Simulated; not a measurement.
# Bi2Te3: stiffness from a series of strains

```yaml
crystal:
  lattice:
    - [2.19300, 1.26613, 10.16567]
    - [-2.19300, 1.26613, 10.16567]
    - [0.00000, -2.53226, 10.16567]
  atoms:
    - { symbol: Bi, position: [0.40000, 0.40000, 0.40000] }
    - { symbol: Bi, position: [0.60000, 0.60000, 0.60000] }
    - { symbol: Te, position: [0.00000, 0.00000, 0.00000] }
    - { symbol: Te, position: [0.20950, 0.20950, 0.20950] }
    - { symbol: Te, position: [0.79050, 0.79050, 0.79050] }
```

Atom numbers follow the list: Bi1, Bi2, Te3, Te4, Te5.

The cell is COD entry 9011962, as deposited and not checked against the literature; nothing was relaxed.

Spin–orbit coupling is left out, though it moves levels of the heavy atoms by tenths of an eV or more.

Computed with DFT, PBEsol, all-electron LAPW, scalar-relativistic.

Settings: a Γ-centred 7×7×7 k mesh, Fermi–Dirac smearing of 0.08 eV, basis error target 1 meV/atom, no spin polarisation.

The strain is applied along the Cartesian axes of the cell as listed (the other components stay zero). Fractional coordinates are held (clamped ions).

σ is the change of stress from the unstrained cell, whose pressure is -0.58 GPa (positive in compression); in σ tension is positive, so slopes are stress–strain coefficients at that pressure.

Only quantities that a quadratic follows smoothly over the whole series are listed; rougher ones are left out.

```tsv
εzz	σzz (GPa)	σxx (GPa)
-0.0300	-2.43	-1.38
-0.0200	-1.59	-0.88
-0.0100	-0.78	-0.43
0.0000	0.00	0.00
0.0100	0.76	0.40
0.0300	2.20	1.10
```

Task: Fit the series and read off the stiffness at zero strain.

Result: Least-squares fits y = p0 + p1 x + p2 x² to the rows give σzz (GPa): p1 = 77.1, p2 = -130; σxx (GPa): p1 = 41.3, p2 = -160. So C33 = 77 GPa and C13 = 41 GPa, for these axes.

Task: One run, at εzz = 0.0200, is withheld. Predict its row.

Result: The fits give 1.49, 0.77; the run gave 1.49, 0.76.

Cost: 7 timed runs behind this (inputs of 5 atoms) needed 37 s to 2.5 min of wall time each (median 41 s), on 2 threads of Arm Neoverse V2 or Intel Xeon 6975P-C (Granite Rapids). Launch command: `dft run input.yaml --threads 2 --pin off --max-ram 8192MiB --backend cpu --events-out ev --progress --plain --runs-dir out`. The hosts were shared, and the program was a development build.
